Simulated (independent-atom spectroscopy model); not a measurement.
## Electron backscattering and penetration of NbFeGe

Material: NbFeGe, density 8.392 g/cm³ (from a DFT-relaxed cell). Monte Carlo simulation with 6000 electron tracks, free-atom Dirac elastic cross sections and the Joy-Luo stopping power; no straggling, secondaries or channelling.

Beam tilt 70° from the normal.

| beam (keV) | backscatter coefficient | mean exit energy / beam energy | depth holding 99 % of tracks (nm) | median deposition depth (nm) | radius holding 90 % of exits (nm) |
| --- | --- | --- | --- | --- | --- |
| 20 | 0.60 | 0.83 | 960 | 240 | 570 |
| 25 | 0.61 | 0.83 | 1400 | 360 | 830 |
| 50 | 0.61 | 0.83 | 4500 | 1200 | 2700 |

Run: 2.2 s of CPU time on 1 thread of Intel(R) Xeon(R) Processor @ 2.60GHz (shared host), peak memory 0.87 GiB.
